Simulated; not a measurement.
A starting guess for MgCu2:

```yaml
crystal:
  lattice:
    - [0.00000, 3.51000, 3.51000]
    - [3.51000, 0.00000, 3.51000]
    - [3.51000, 3.51000, 0.00000]
  atoms:
    - { symbol: Cu, position: [0.62500, 0.62500, 0.62500] }
    - { symbol: Cu, position: [0.12500, 0.62500, 0.62500] }
    - { symbol: Cu, position: [0.62500, 0.12500, 0.62500] }
    - { symbol: Cu, position: [0.62500, 0.62500, 0.12500] }
    - { symbol: Mg, position: [0.25000, 0.25000, 0.25000] }
    - { symbol: Mg, position: [0.00000, 0.00000, 0.00000] }
```

Task: What pressure does the unnamed program at the r²SCAN level (PAW) find here?

Result: -2.5 GPa.

Task: Cell and atoms are relaxed under the start's symmetry. What changes?

Result: The volume shrinks by 2.5 % and the energy changes by -3 meV/atom; space group Fd-3m. Structure at the end of this first relaxation, on an 8×8×8 k-mesh:
```yaml
crystal:
  lattice:
    - [0.00000, 3.48018, 3.48018]
    - [3.48018, 0.00000, 3.48018]
    - [3.48018, 3.48018, 0.00000]
  atoms:
    - { symbol: Cu, position: [0.62500, 0.62500, 0.62500] }
    - { symbol: Cu, position: [0.12500, 0.62500, 0.62500] }
    - { symbol: Cu, position: [0.62500, 0.12500, 0.62500] }
    - { symbol: Cu, position: [0.62500, 0.62500, 0.12500] }
    - { symbol: Mg, position: [0.25000, 0.25000, 0.25000] }
    - { symbol: Mg, position: [0.00000, 0.00000, 0.00000] }
```

This is the cubic Laves structure C15, of which MgCu2 is itself the prototype; the starting lattice constant is a guess. Symmetry was held in the r²SCAN relaxation; whether a distortion lowers the energy is not shown. No spin polarisation was allowed.

Potentials: the later of the program's two PAW sets.
